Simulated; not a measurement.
Input and command of a calculation (plane waves; scalar-relativistic PAW potentials unless the input names others):

```yaml
crystal:
  lattice:
    - [3.8577665272, 3.8577665272, 0.0]
    - [-3.8577665272, 3.8577665272, 0.0]
    - [0.0, 0.0, 7.7155330544]
  atoms:
    - { symbol: Na, position: [0.5, 0.0, 0.25] }
    - { symbol: Na, position: [0.0, 0.5, 0.75] }
    - { symbol: Na, position: [0.5, 0.0, 0.75] }
    - { symbol: Na, position: [0.0, 0.5, 0.25] }
    - { symbol: Na, position: [0.0, 0.0, 0.5] }
    - { symbol: Na, position: [0.5, 0.5, 0.0] }
    - { symbol: Cd, position: [0.5, 0.5, 0.5] }
    - { symbol: Cd, position: [0.0, 0.0, 0.0] }
basis:
  ecutwfc: 420
kpoints:
  mp_grid: { grid: [8, 8, 6] }
hamiltonian:
  xc: pbesol
scf:
  occupations: { method: gaussian, width: 0.1 }
  max_iter: 50
output:
  forces: true
  eigenvalues: true
  stress: true
total_charge: 6
```

```bash
dft run input.yaml --threads 1 --pin off --max-ram 2560MiB --backend cpu --events-out ev --progress --plain --runs-dir out
```

Abridged log:
```
Basis set: ecut = 420 eV, 4501 PW (Γ), exchange–correlation on 80×80×108 points (8 copies of the dense FFT grid, shifted against one another)
Bands: 53, of which v1, the nominal top of the filled ones, is band 44 counted from 1 (43 counted from 0)
Symmetry: 32 space group operations
k-points: 60 of 384
SCF iter   1: F=—  HF=-25293.260523 eV  |F-HF|=—  |Δ(HF+E_count)|=         —  Δρ=2.17e-1  dr2=9.67e1  ethr=1.77e-3  ⟨swp⟩=6.0  Hψ=11801  notcnv=0
SCF iter   2: F=—  HF=-25250.500141 eV  |F-HF|=—  |Δ(HF+E_count)|=    4.28e1  Δρ=4.42e-2  dr2=4.92e0  ethr=1.77e-3  ⟨swp⟩=4.1  Hψ=8393  notcnv=0  defer=167
SCF iter   3: F=—  HF=-25248.921057 eV  |F-HF|=—  |Δ(HF+E_count)|=    1.58e0  Δρ=1.56e-2  dr2=6.73e-1  ethr=1.77e-3  ⟨swp⟩=2.0  Hψ=5194  notcnv=0  defer=167
SCF iter   4: F=—  HF=-25248.886085 eV  |F-HF|=—  |Δ(HF+E_count)|=   3.50e-2  Δρ=2.89e-3  dr2=1.97e-2  ethr=7.64e-4  ⟨swp⟩=3.0  Hψ=6556  notcnv=0  defer=167
SCF iter   5: F=—  HF=-25248.901359 eV  |F-HF|=—  |Δ(HF+E_count)|=   1.53e-2  Δρ=9.09e-4  dr2=2.06e-3  ethr=2.24e-5  ⟨swp⟩=2.0  Hψ=5144  notcnv=0  defer=107
automatic band count: iteration 5 solves 52 bands in place of 53: the levels show a gap, and the empty bands left out lie too high to hold charge; the band table lists the bands solved (type scf.n_extra_bands for more)
SCF iter   6: F=—  HF=-25248.904695 eV  |F-HF|=—  |Δ(HF+E_count)|=   3.34e-3  Δρ=2.35e-4  dr2=1.36e-4  ethr=2.34e-6  ⟨swp⟩=2.9  Hψ=4937  notcnv=0  defer=107
SCF iter   7: F=—  HF=-25248.904774 eV  |F-HF|=—  |Δ(HF+E_count)|=   7.91e-5  Δρ=3.67e-5  dr2=3.19e-6  ethr=1.54e-7  ⟨swp⟩=3.0  Hψ=5544  notcnv=0  defer=107
SCF iter   8: F=—  HF=-25248.904720 eV  |F-HF|=—  |Δ(HF+E_count)|=   5.44e-5  Δρ=6.42e-6  dr2=1.05e-7  ethr=3.63e-9  ⟨swp⟩=2.0  Hψ=4747  notcnv=0  defer=107
SCF iter   9: F=-25248.904720 eV  HF=-25248.904720 eV  |F-HF|=3.25e-9  |Δ(HF+E_count)|=   3.22e-8  Δρ=1.67e-6  dr2=3.60e-9  ethr=1.14e-10  ⟨swp⟩=11.2  Hψ=12217  notcnv=0
SCF 1 converged in 9 iterations: F = -25248.904720 eV  dr2 = 3.60e-9
SCF converged after 9 iterations
Free energy (F): -25248.904720 eV
Harris-Foulkes:  -25248.904720 eV  (|F-HF|=3.25e-9)
Internal energy: -25248.904720 eV  (E = F + TS)
E sigma→0 (E₀):  -25248.904720 eV
Fermi energy:    3.115799 eV
--- Forces (eV/Å), atoms counted from 1 ---
  atom   1  Na     0.00000000     0.00000000     0.00000000
  atom   2  Na     0.00000000     0.00000000     0.00000000
  atom   3  Na     0.00000000     0.00000000     0.00000000
  atom   4  Na     0.00000000     0.00000000     0.00000000
  atom   5  Na     0.00000000     0.00000000     0.00000000
  atom   6  Na     0.00000000     0.00000000     0.00000000
  atom   7  Cd     0.00000000     0.00000000     0.00000000
  atom   8  Cd     0.00000000     0.00000000     0.00000000
--- Stress (GPa, compression-positive) ---
       12.115989       0.000000       0.000000
        0.000000      12.115989       0.000000
        0.000000       0.000000      12.115966
  P = ⅓ Tr σ = 12.1160 GPa (121.160 kbar)
```

Problem. What should be changed?

Solution. The fault is a net charge on a solid that should be neutral, 6 electrons a cell too few, offset by a uniform background, so that energy and pressure hang on that convention (total_charge: not typed → 6, the first being the value of the sound run). Setting it back cures it. The run converged all the same, with a total energy on another zero, pressure 12.12 GPa (with the neutralising background of the charged cell), largest force 0.000 eV/Å, gap on the mesh 1.81 eV, so convergence alone doesn't show that an input is right. A reference run on usual settings, whose relaxation ended at this geometry, converged, and the end of its own relaxation has pressure 0.01 GPa, largest force 0.000 eV/Å, no gap on the mesh.

It took 33 s on 1 thread of Arm Neoverse V2, with other jobs on the host, peak memory 0.71 GiB.